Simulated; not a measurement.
A run. Input:

Input:
```yaml
crystal:
  lattice:
    - [3.7316907454, 0.0, 0.0]
    - [0.0, 3.7316907454, 0.0]
    - [0.0, 0.0, 10.2019000021]
  atoms:
    - { symbol: Hf, position: [0.0, 0.5, 0.7917799973] }
    - { symbol: Hf, position: [0.5, 0.0, 0.2082200027] }
    - { symbol: Ge, position: [0.0, 0.0, 0.0] }
    - { symbol: Ge, position: [0.5, 0.5, 0.0] }
    - { symbol: Te, position: [0.5, 0.0, 0.6606107936] }
    - { symbol: Te, position: [0.0, 0.5, 0.3393892064] }
kpoints:
  mp_grid: { grid: [11, 11, 4] }
  band_path:
    path:
      - [[0.0, 0.0, 0.0], [0.0, 0.5, 0.0], [0.5, 0.5, 0.0], [0.0, 0.0, 0.0], [0.0, 0.0, 0.5], [0.0, 0.5, 0.5], [0.5, 0.5, 0.5], [0.0, 0.0, 0.5]]  # Γ-X-M-Γ-Z-R-A-Z
      - [[0.0, 0.5, 0.0], [0.0, 0.5, 0.5]]  # X-R
      - [[0.5, 0.5, 0.0], [0.5, 0.5, 0.5]]  # M-A
    npoints: 12
hamiltonian:
  xc: r2scan
  pseudopotentials: { paw: { folder: ./paw }, kind: paw }
scf:
  n_extra_bands: 12
  convergence: { dr2_threshold: 0.0000000001 }
  occupations: { method: gaussian, width: 0.05 }
checkpoint: { write: metal.run }
output:
  forces: true
  stress: true
  eigenvalues: true
  cutoff_correction: 700 eV
  dos:
    e_range: [-15.0, 12.0]
    de: 0.05
    nscf_kmesh: { grid: [17, 17, 6] }
    projected: { site_lists: { cell: [Ge, Hf, Te] } }
```

Output (shortened):

```
Pseudopotential: Hf, paw, valence charge 26
Pseudopotential: Ge, paw, valence charge 14
Pseudopotential: Te, paw, valence charge 16
Functional definition: r2SCAN
Crystal: 6 atoms, lattice volume = 142.067 Å³
Basis set: ecut = 500 eV, 3621 PW (Γ), exchange–correlation on 120×120×300 points (64 copies of the dense FFT grid, shifted against one another)
Bands: 68, of which v1, the nominal top of the filled ones, is band 56 counted from 1 (55 counted from 0)
Symmetry: 16 space group operations
Space group: P4/nmm (ITA 129), of the structure as read, at distance tolerance 5.2e-5 Å
k-points: 63 of 484
SCF iter   1: F=—  HF=-54073.124200 eV  |F-HF|=—  |Δ(HF+E_count)|=         —  Δρ=7.82e-2  dr2=4.41e1  dr2_τ=4.52e-1  ethr=3.10e-3  ⟨swp⟩=6.0  Hψ=14620  notcnv=0  defer=7
preconditioner: auto → LDOS
SCF iter   2: F=—  HF=-54068.320652 eV  |F-HF|=—  |Δ(HF+E_count)|=    4.80e0  Δρ=3.88e-2  dr2=2.31e0  dr2_τ=1.15e0  ethr=3.10e-3  ⟨swp⟩=4.1  Hψ=9743  notcnv=0  defer=298
SCF iter   3: F=—  HF=-54068.850015 eV  |F-HF|=—  |Δ(HF+E_count)|=   5.29e-1  Δρ=2.21e-2  dr2=3.77e0  dr2_τ=4.86e-2  ethr=2.07e-3  ⟨swp⟩=3.5  Hψ=11237  notcnv=0  defer=278
SCF iter   4: F=—  HF=-54067.770199 eV  |F-HF|=—  |Δ(HF+E_count)|=    1.08e0  Δρ=5.55e-3  dr2=4.37e-2  dr2_τ=5.93e-3  ethr=2.07e-3  ⟨swp⟩=3.1  Hψ=9168  notcnv=0  defer=296
SCF iter   5: F=—  HF=-54067.778258 eV  |F-HF|=—  |Δ(HF+E_count)|=   8.06e-3  Δρ=1.95e-3  dr2=4.29e-3  dr2_τ=2.37e-4  ethr=3.90e-5  ⟨swp⟩=2.1  Hψ=7891  notcnv=0  defer=293
SCF iter   6: F=—  HF=-54067.780948 eV  |F-HF|=—  |Δ(HF+E_count)|=   2.69e-3  Δρ=3.80e-4  dr2=6.55e-4  dr2_τ=4.27e-5  ethr=3.83e-6  ⟨swp⟩=2.0  Hψ=7295  notcnv=0  defer=293
SCF iter   7: F=—  HF=-54067.780864 eV  |F-HF|=—  |Δ(HF+E_count)|=   8.47e-5  Δρ=1.50e-4  dr2=1.21e-4  dr2_τ=3.20e-6  ethr=5.85e-7  ⟨swp⟩=2.0  Hψ=6378  notcnv=0  defer=293
SCF iter   8: F=—  HF=-54067.780848 eV  |F-HF|=—  |Δ(HF+E_count)|=   1.59e-5  Δρ=4.05e-5  dr2=3.92e-6  dr2_τ=5.96e-8  ethr=1.08e-7  ⟨swp⟩=2.0  Hψ=4703  notcnv=0  defer=293
SCF iter  13: F=-54067.780833 eV  HF=-54067.780833 eV  |F-HF|=5.09e-11  |Δ(HF+E_count)|=  4.87e-10  Δρ=1.90e-7  dr2=3.33e-11  dr2_τ=2.40e-12  ethr=1.00e-12  ⟨swp⟩=13.2  Hψ=23674  notcnv=0
SCF 1 converged in 13 iterations: F = -54067.780833 eV  dr2 = 3.33e-11
NSCF: frozen V_eff on 111 k-points
NSCF: frozen V_eff on 180 k-points
SCF converged after 13 iterations
Free energy (F): -54067.780833 eV
Harris-Foulkes:  -54067.780833 eV  (|F-HF|=5.09e-11)
Internal energy: -54067.780246 eV  (E = F + TS)
E sigma→0 (E₀):  -54067.780539 eV
Entropy (-TS):   -0.000587 eV (-0.098 meV/atom)
Estimated correction to a cutoff of 700 eV: -0.004794 eV
Fermi energy:    12.901032 eV
--- Per-component energies (eV) ---
  E_band       = -954.066475
  E_kinetic    = 1345.557202
  E_local      = -24619.854842  (includes V_loc(G=0)·N_el)
  E_nonlocal   = 681.451562
  E_hartree    = 12027.696732
  E_xc         = -862.250888
  E_vxc        = -915.040098  (∫ρ·V_xc dr)
  E_paw        = -28885.997736  (= ΣΔE_a)
  E_vpaw       = -1549.458412  (= ΣTr[D̂ρ^β])
  E_aug_tail   = 0.000202  (compensation charges beyond the density's cutoff)
  E_vtau       = 47.884652  (kinetic-family band-sum trace: ∫τ·v_τ [+ j·A + Jᵃ·Aᵃ] dr)
  E_ewald      = -13753.423813
  E_core_change = -0.958666  (= ΣΔE_core)
  E_smearing   = -0.000587  (= −TS)
  E_closure    = 0.000000  (closes the sum)
  Σ components = -54067.780833   (vs F -54067.780833, Δ=0.00e0)
  [band-id]    e_kinetic+e_local+e_nonlocal+2·e_hartree+e_vxc+e_vpaw+e_augmentation_tail+e_vtau = -954.066269   (vs E_band -954.066475, Δ=2.07e-4)
--- Forces (eV/Å), atoms counted from 1 ---
  atom   1  Hf     0.00000000     0.00000000    -0.00086078
  atom   2  Hf     0.00000000     0.00000000     0.00086078
  atom   3  Ge     0.00000000     0.00000000     0.00000000
  atom   4  Ge     0.00000000     0.00000000     0.00000000
  atom   5  Te     0.00000000     0.00000000     0.00111890
  atom   6  Te     0.00000000     0.00000000    -0.00111890
  max |Σ_I F_I| component: 4.34e-19 eV/Å
--- Stress (GPa, compression-positive) ---
       -0.006965       0.000000       0.000000
        0.000000      -0.006965       0.000000
        0.000000       0.000000      -0.005998
  P = ⅓ Tr σ = -0.0066 GPa (-0.066 kbar)
--- Band table (eV; the first three rows and the last of 63) ---
  k-point 0: bands = ["-51.5604", "-51.5604", "-24.6621", "-24.6618", "-24.6523", "-24.6520", "-24.6267", "-24.6267", "-24.6255", "-24.6255", "-24.6157", "-24.6157", "-19.5866", "-19.5788", "-19.4682", "-19.4682", "-19.4678", "-19.4678", "-12.2842", …
  k-point 1: bands = ["-51.5604", "-51.5604", "-24.6621", "-24.6618", "-24.6523", "-24.6520", "-24.6267", "-24.6267", "-24.6255", "-24.6255", "-24.6157", "-24.6157", "-19.5866", "-19.5789", "-19.4682", "-19.4682", "-19.4678", "-19.4678", "-12.2842", …
  k-point 2: bands = ["-51.5604", "-51.5604", "-24.6621", "-24.6618", "-24.6523", "-24.6520", "-24.6267", "-24.6267", "-24.6255", "-24.6255", "-24.6157", "-24.6157", "-19.5865", "-19.5790", "-19.4682", "-19.4682", "-19.4678", "-19.4678", "-12.2842", …
  k-point 62: bands = ["-51.5561", "-51.5561", "-24.6699", "-24.6699", "-24.6342", "-24.6342", "-24.6306", "-24.6304", "-24.6289", "-24.6288", "-24.6086", "-24.6086", "-19.5582", "-19.5581", "-19.5463", "-19.5460", "-19.5433", "-19.5431", "-12.1535", …
```

Cost: roughly 7 core-minutes on shared cores.

The workflow started from a Materials Project entry (that database holds measured and hypothetical structures alike); the Crystallography Open Database files this formula in space group No. 129, but the cells were not matched. Its standing as an ambient phase is unchecked. The cell was relaxed with r²SCAN under the symmetry of its start; its stability against distortions is not shown here. No spin polarisation was allowed. A crystal of weakly bound layers computed without a dispersion correction: the cell and the soft elastic constants depend strongly on that. Scalar-relativistic: spin–orbit coupling is off unless named, which matters more the heavier the elements.

Potentials: the earlier of the program's two PAW sets. The files were generated under PBE; for other functionals the program regenerates the frozen cores, and for LDA and PBEsol the local potential too.

The program is a plane-wave DFT code.
